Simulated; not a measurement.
Values for one crystal, relaxed and computed with PBEsol (plane waves, PAW); other levels are named.

| Quantity | Value |
|---|---|
| Volume per atom | 10.74 Å³ |
| Band gap | 4.26 eV (indirect) |
| Elastic constants (relaxed ions, GPa) | C11 = 277, C12 = 132, C13 = 117, C14 = -8.0, C33 = 270, C44 = 74.1 |
| Hill bulk and shear moduli | 173 and 74.2 GPa |
| Poisson's ratio | 0.31 |
| Valence-band maximum | on the Γ–S0 line, 83 % of the way from Γ (k = 0.000, 0.281, -0.281 in fractions of the reciprocal vectors) |
| Debye temperature from the elastic constants | 691 K |

Q: Pick the material that matches.
A. MgScAlO4, R3m (Pearson symbol hR7)
B. MgO, P3m1 (Pearson symbol hP12)
C. CaTiO3, cubic perovskite
D. BaO2, MoSi2 or CaC2 type

A: A, MgScAlO4, R3m (Pearson symbol hR7)

The workflow started from a Materials Project entry (that database holds measured and hypothetical structures alike); the Crystallography Open Database copy checked does not list it. Whether it is the stable phase at ambient conditions was not checked. The PBEsol relaxation kept the symmetry of its start; whether a distortion lowers the energy is not shown. No spin polarisation was allowed.

Potentials: the later of the program's two PAW sets.
